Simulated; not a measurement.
A starting guess for IrPdN2:

```yaml
crystal:
  lattice:
    - [1.43042, 0.82585, 6.01580]
    - [-1.43042, 0.82585, 6.01580]
    - [0.00000, -1.65170, 6.01580]
  atoms:
    - { symbol: Ir, position: [0.50000, 0.50000, 0.50000] }
    - { symbol: Pd, position: [0.00000, 0.00000, 0.00000] }
    - { symbol: N, position: [0.88776, 0.88776, 0.88776] }
    - { symbol: N, position: [0.11224, 0.11224, 0.11224] }
```

Spin-polarised; directions of the starting spins, atom by atom: ↑ 0 0 0.

### Question
What pressure and largest force component does PBEsol (plane waves, PAW) find here?

### Answer
40.4 GPa and 3.73 eV/Å.

### Question
Cell and atoms are relaxed under the start's symmetry. What changes?

### Answer
The volume grows by 11.1 % and the energy changes by -211 meV/atom; space group R-3m. Structure at the end of this first relaxation, on a coarse k-mesh:
```yaml
crystal:
  lattice:
    - [1.50688, 0.87000, 6.02399]
    - [-1.50688, 0.87000, 6.02399]
    - [0.00000, -1.73999, 6.02399]
  atoms:
    - { symbol: Ir, position: [0.50000, 0.50000, 0.50000] }
    - { symbol: Pd, position: [0.00000, 0.00000, 0.00000] }
    - { symbol: N, position: [0.89105, 0.89105, 0.89105] }
    - { symbol: N, position: [0.10895, 0.10895, 0.10895] }
```

The start of the workflow was typed in or built on a structure type; neither database checked (COD, Materials Project) lists it. Whether it is the stable phase at ambient conditions was not checked. The cell was relaxed with PBEsol under the symmetry of its start; its stability against distortions is not shown here. The workflow began spin-polarised and lost its moments. Its formation energy is positive at this level, so the cell may be metastable or incomplete. Spin–orbit coupling is left out wherever it is not named.

Potentials: the earlier of the program's two PAW sets. The files were generated under PBE; for other functionals the program regenerates the frozen cores, and for LDA and PBEsol the local potential too.
